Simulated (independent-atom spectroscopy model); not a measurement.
Calculated for a thin film: kinematic factor at the mean atomic weight, Rutherford cross section in the laboratory frame with L'Ecuyer screening, area = atoms × cross section. Energy loss, isotope splitting and nuclear resonances are left out, resolution is ideal, and atoms about as light as the ion give no peak. Conditions: 2 MeV ⁴He ions, scattering angle 120°.

Question: Every element of the compound shows at least one peak. Which elements are present, and in what ratio?

```tsv
energy (keV)	relative intensity
1052	80.3
1214	29.1
1555	100.0
```

In this model the signal per atom, relative to the largest, is 0.161 for the peak at 1052, 0.291 for the peak at 1214, 1.00 for the peak at 1555.

Answer: MgTiF₅. Assignments: 1052 F, 1214 Mg, 1555 Ti. Intensity over signal per atom gives F 80.3/0.161 ≈ 500, Mg 29.1/0.291 ≈ 100, Ti 100.0/1.00 ≈ 100, in the ratio 5 : 1 : 1.
